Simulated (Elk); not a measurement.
# Turning relativity up and down in LaGa2

```xyz
3
Lattice="4.3200 0.0000 0.0000 -2.1600 3.7412 0.0000 0.0000 0.0000 4.4160" Properties=species:S:1:pos:R:3 pbc="T T T"
La    0.0000    0.0000    0.0000
Ga    0.0000    2.4942    2.2080
Ga    2.1600    1.2471    2.2080
```

The cell is entry 1523791 of the Crystallography Open Database, unrelaxed.

Level of theory: DFT with PBEsol, scalar-relativistic, in Elk 11.2.3 (with local patches); a Γ-centred 8×8×7 k mesh, Fermi–Dirac smearing of 0.054 eV, R·Kmax = 7.5, lmax = 8, sphere radii La 2.61, Ga 2.23 bohr, no spin polarisation. all-electron APW+lo with Dirac cores.

Spin–orbit coupling is left out of the bands (the Dirac cores keep it), which matters for the heavy atoms. Elk's basis wasn't converged run by run.

The speed of light is multiplied by the factor in the first column at a fixed cell: 100 is the non-relativistic limit, and factors under 1 make relativity stronger than in nature. Core levels are depths below the Fermi level (valence top where gapped); d and s states are counted within 12 eV under the Fermi level.

```csv
c/c0,"N(EF), interpolated DOS (states/eV/atom)",La 4s (eV),La 4p splitting (eV),centre of filled d (eV),filled s in the sphere (e),"sphere electrons − Z, La"
0.85,0.58,268.7,24.96,-1.45,0.07,-2.911
1,0.63,259.0,17.15,-1.42,0.06,-2.901
3,0.91,238.5,1.71,-1.38,0.06,-2.844
100,0.98,236.0,0.00,-1.38,0.06,?
```

Task: Fill in "sphere electrons − Z, La" for the row "100".

Result: -2.833.

Task: One more run gave N(EF), interpolated DOS (states/eV/atom) = 0.95, La 4s (eV) = 236.9, La 4p splitting (eV) = 0.61, centre of filled d (eV) = -1.38, filled s in the sphere (e) = 0.06, sphere electrons − Z, La = -2.837. By which factor was the speed of light scaled?

Result: 5. The s level of the table deepens steadily as c falls, which places it among the rows.

Task: How does the La 4p splitting scale with c?

Result: From c/c0 = 0.85 to 3 it falls from 24.96 to 1.71 eV, a power of c^-2.13. First-order theory gives c^−2; the excess comes from higher orders in (Z/c)², which pull the p1/2 state in.

Cost: 5 timed runs behind this (inputs of 3 atoms) took 66 to 87 s of wall time each (median 72 s), on one thread of Arm Neoverse N1. Launch command: `OMP_NUM_THREADS=1 elk`. The hosts were shared with other jobs, which can slow a run.
